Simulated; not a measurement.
WO$_{3}$:
```
CELL_PARAMETERS angstrom
      3.82611     0.00000     0.00000
      0.00000     3.82611     0.00000
      0.00000     0.00000     3.82611
ATOMIC_POSITIONS crystal
  W  0.00000 0.00000 0.00000
  O  0.00000 0.00000 0.50000
  O  0.50000 0.00000 0.00000
  O  0.00000 0.50000 0.00000
```

Tensor components refer to the Cartesian frame of this cell.

Give the high-frequency dielectric tensor and the Born effective charge tensors of the independent atoms from DFPT, PBE in a plane-wave PAW code.


ε∞:
```
9.17  0.00  0.00
0.00  9.17  0.00
0.00  0.00  9.17
```
Z* of atom 1 (W), rows: field, columns: displacement, in e:
```
13.24   0.00   0.00
 0.00  13.24   0.00
 0.00   0.00  13.24
```
Z* of atom 2 (O), rows: field, columns: displacement, in e:
```
-1.74   0.00   0.00
 0.00  -1.74   0.00
 0.00   0.00  -9.76
```

Static charges for comparison (Bader): W1 +3.11, O2 -1.04 e. Born charges measure polarisation by displacement and can exceed these by far.

Space group Pm-3m (ReO3 type). The workflow started from a Materials Project entry (that database holds measured and hypothetical structures alike); the Crystallography Open Database copy checked does not list it. COD files the formula under space group No. 2, 14, 62, 129, 130, 191, so this cell is another polymorph or a model. Its standing as an ambient phase is unchecked. The PBE relaxation kept the symmetry of its start. At this level the phase is dynamically unstable (imaginary phonons). The run is not spin-polarised. No Hubbard U is applied. Spin–orbit coupling is left out wherever it is not named.

Potentials: the later of the program's two PAW sets.
